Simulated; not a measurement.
Values for one crystal, relaxed and computed with r²SCAN (plane waves, PAW); other levels are named.

| Item | Value |
|---|---|
| Volume per atom | 17.47 Å³ |
| Electronic character | metallic (no gap) |
| Pressure derivative B′ | 5.6 |
| Formation energy from the elements (no fitted shifts) | -0.57 eV/atom |
| Gap with spin–orbit coupling | none (metallic) |
| Bulk modulus (Birch–Murnaghan fit) | 1310 kbar |
| Density of states at the Fermi level | 0.31 states/eV per atom (mean over ±0.08 eV) |

Q: Pick the material that matches.
A. InPd, nearly CsCl type
B. MoRu, L1₀ or tetragonal B2
C. MoPd, Cmcm (Mo on 4c, Pd on 4c)
D. AlCo, CsCl type

A: A, InPd, nearly CsCl type

Space group P4/mmm (nearly CsCl type). The cell lies within 0.08 Å of space group Pm-3m (CsCl type), so the lower symmetry may be a remainder of the relaxation. The r²SCAN relaxation kept the symmetry of its start. The run is not spin-polarised. The references are the lowest solids computed at this level, not always the standard phases. Scalar-relativistic: spin–orbit coupling is off unless named, which matters more the heavier the elements.

Potentials: the earlier of the program's two PAW sets. The files were generated under PBE; for other functionals the program regenerates the frozen cores, and for LDA and PBEsol the local potential too.
